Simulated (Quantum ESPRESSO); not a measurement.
LiHO, space group Aem2 (No. 39):

```
CELL_PARAMETERS angstrom
      4.55613     0.00000     0.00000
      0.00000     2.52281     2.51349
      0.00000    -2.52281     2.51349
ATOMIC_POSITIONS crystal
  Li 0.50000 0.46007 0.46007
  Li 0.50000 0.96007 0.96007
  H  0.10306 0.42044 0.92044
  H  0.89694 0.92044 0.42044
  O  0.31016 0.45834 0.95834
  O  0.68984 0.95834 0.45834
```
Geometry: a computed entry of the Materials Project; it was not checked against measured cells. It is LiHO in Aem2; whether this form has been observed was not checked. Stability against distortions was not tested. Forces on the atoms reach 0.40 eV/Å at this level.

```csv
site,Wyckoff letter,site symmetry
Li,b,2
H,c,m
O,c,m
```

Cores are frozen. Against all-electron runs on small test molecules, this scheme's |Vzz| missed by −3 to +1 % on H, −2 to +6 % on O.

### Question
Where does symmetry force the field gradient to vanish or to be axial, and what does a PBE PAW density (pw.x of a modified build of Quantum ESPRESSO, JTH datasets) with the all-electron reconstruction of Petrilli and co-workers give?

### Answer
```json
[
 {"site": "Li", "by symmetry": "η is free", "Vzz (a.u.)": "under 0.02", "η_Q": "–"},
 {"site": "H", "by symmetry": "η is free", "Vzz (a.u.)": "0.482", "η_Q": "0.00"},
 {"site": "O", "by symmetry": "η is free", "Vzz (a.u.)": "1.378", "η_Q": "0.00"}
]
```
